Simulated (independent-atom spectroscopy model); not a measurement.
Calculated for a thin film: kinematic factor at the mean atomic weight, Rutherford cross section in the laboratory frame with L'Ecuyer screening, area = atoms × cross section. Energy loss, isotope splitting and nuclear resonances are left out, resolution is ideal, and atoms about as light as the ion give no peak. Conditions: 1 MeV ⁴He ions, scattering angle 165°.

Question: Which composition gives this spectrum?

| energy (keV) | relative intensity |
| --- | --- |
| 75 | 1.2 |
| 431 | 66.9 |
| 754 | 100.0 |

In this model the signal per atom, relative to the largest, is 0.00617 for the peak at 75, 0.112 for the peak at 431, 1.00 for the peak at 754.

A. LiFe₂F₅
B. LiFe₂F₇
C. Li₂FeF₆
D. Li₃Fe₂F₉

Answer: C. Assignments: 75 Li, 431 F, 754 Fe. Intensity over signal per atom gives Li 1.2/0.00617 ≈ 200, F 66.9/0.112 ≈ 600, Fe 100.0/1.00 ≈ 100, in the ratio 2 : 6 : 1.
